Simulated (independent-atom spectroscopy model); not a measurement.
## Angle-resolved photoemission from 2.7 nm Ir on Si

Calculated: angle-resolved photoelectron peak ratio of a uniform film on a substrate, with effective attenuation lengths from TPP-2M inelastic mean free paths (nominal band gaps) corrected for elastic scattering by the single-scattering albedo, Dirac-Hartree-Slater cross sections, magic-angle geometry in the dipole approximation. Angles are from the surface normal. Film Ir (20.61 g/cm³) on Si (2.33 g/cm³), photon energy 9251.7 eV, peaks Ir 3p3/2 (film) and Si 1s (substrate).

Attenuation lengths: 4.67 nm for the film peak in the film, 5.12 nm for the substrate peak in the film and 12.1 nm in the substrate.

The ratio is R = R∞·[1 − exp(−d/(L_f cos θ))]/exp(−d/(L_s cos θ)), with L_f and L_s the first two lengths and R∞ = 2.752 the ratio of the bulk signals, which holds the third.

```tsv
emission angle (°)	film/substrate ratio
0	2.05
10	2.09
20	2.22
30	2.46
40	2.90
45	3.24
50	3.71
55	4.38
```
